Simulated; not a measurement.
Crystals of one structure type (CsCl type) and one family of elements, relaxed and computed with DFT-PBE with PAW potentials.

```json
[
 {"crystal": "RbCl", "V (Å³/atom)": "32.04", "B₀ by P(V) fit (GPa)": "16.5"},
 {"crystal": "RbBr", "V (Å³/atom)": "36.96", "B₀ by P(V) fit (GPa)": "13.9"},
 {"crystal": "CsCl", "V (Å³/atom)": "37.21", "B₀ by P(V) fit (GPa)": "?"},
 {"crystal": "CsI", "V (Å³/atom)": "50.81", "B₀ by P(V) fit (GPa)": "9.9"}
]
```

Task: Fit a straight line to ln B₀ against ln V and predict the withheld value.

Result: Least squares on the 3 shown rows: ln B₀ = -1.10 × ln V + (6.611), with a scatter of 1 %. For CsCl this gives 13.9. The run itself gave 14.4, outside the scatter; but a line with two parameters through three points says little about its own error, so this miss alone doesn't show that CsCl is special.

Not the usual ambient phase: RbCl and RbBr, CsCl type (both have the rock-salt structure at ambient conditions). All cells were relaxed under the symmetry of their starts (and spin orders); stability against distortions was not tested throughout. Spin–orbit coupling is left out wherever it is not named.

Potentials: the later of the program's two PAW sets.
